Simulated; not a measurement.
Starting cell, Mg$_{2}$Ge (anti-fluorite):

```xyz
3
Lattice="0.0000 3.1836 3.1836 3.1836 0.0000 3.1836 3.1836 3.1836 0.0000" Properties=species:S:1:pos:R:3 pbc="T T T"
Ge     0.0000     0.0000     0.0000
Mg     1.5918     1.5918     1.5918
Mg     4.7754     4.7754     4.7754
```

In this cell atom 3 (Mg, nearest neighbour Ge at 2.757 Å; its periodic images, 4.5 Å or more away, move with it) is moved by s along Cartesian x, unit vector (1.000, 0.000, 0.000); all other atoms and the cell stay fixed.

All values below come from r2SCAN (plane waves to 500 eV, PAW, scalar-relativistic). k mesh 7×7×7 (Γ-centred), Fermi-Dirac smearing 0.05 eV. As the smearing reaches across the gap at some points, energies and forces of such displacements shift with the k mesh and the smearing. F∥ is the force on the atom along that direction. Mg2Ge was relaxed with its symmetry unable to fall.

```json
[
 {"s (Å)": "-0.550", "F∥ (eV/Å)": "2.634"},
 {"s (Å)": "-0.440", "F∥ (eV/Å)": "2.037"},
 {"s (Å)": "-0.330", "F∥ (eV/Å)": "1.489"},
 {"s (Å)": "-0.220", "F∥ (eV/Å)": "0.975"},
 {"s (Å)": "-0.110", "F∥ (eV/Å)": "0.482"},
 {"s (Å)": "0.000", "F∥ (eV/Å)": "0.000"},
 {"s (Å)": "0.110", "F∥ (eV/Å)": "-0.482"},
 {"s (Å)": "0.220", "F∥ (eV/Å)": "-0.975"},
 {"s (Å)": "0.330", "F∥ (eV/Å)": "-1.489"},
 {"s (Å)": "0.440", "F∥ (eV/Å)": "-2.037"},
 {"s (Å)": "0.550", "F∥ (eV/Å)": "-2.634"}
]
```

Q: What is the force constant k = d²E/ds² of this move at s = 0?

A: 4.36 eV/Å². The forces along the line at the two nearest points give (0.482 − (-0.482)) / (2·0.110) = 4.38 eV/Å²; the next pair corrects for the finite step.

(For displaced atoms, the force is minus the slope of the energy, and its curvature is a force constant, which sets phonon frequencies.)
